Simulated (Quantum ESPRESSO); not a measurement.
```
CaCl2
1.0
    6.31136     0.00000     0.00000
    0.00000     6.46567     0.00000
    0.00000     0.00000     4.17879
Ca Cl
2 4
Direct
  0.50000   0.50000   0.50000
  0.00000   0.00000   0.00000
  0.78189   0.17534   0.50000
  0.21811   0.82466   0.50000
  0.28189   0.32466   0.00000
  0.71811   0.67534   0.00000
```
The geometry is a computed Materials Project entry, not a measured one. It is CaCl2 in Pnnm; whether this form has been observed was not checked. Stability against distortions was not tested.

A lattice sum over point charges, one formal value an element (Ca +2, Cl -1), with no Sternheimer factor, costs far less than a self-consistent run. Taken along the main axis of each site's self-consistent tensor, it gives:

```csv
site,"V along that axis, point charges (a.u.)"
"Ca (atoms 1, 2)",0.001
"Cl (atoms 3, 4, 5, 6)",-0.035
```

**Question.** How do the values of PBE PAW (JTH datasets; density from pw.x of a modified build of Quantum ESPRESSO, gradients reconstructed from it by a script) compare?

**Answer.** 
| site | Vzz, PAW (a.u.) | PAW over point charges |
|---|---|---|
| Ca | -0.088 | – |
| Cl | -0.521 | 15 |
  Cores are frozen. Against all-electron runs on small test molecules, this scheme's |Vzz| missed by −3 to −9 % on Cl. Ca had no test against all-electron runs.
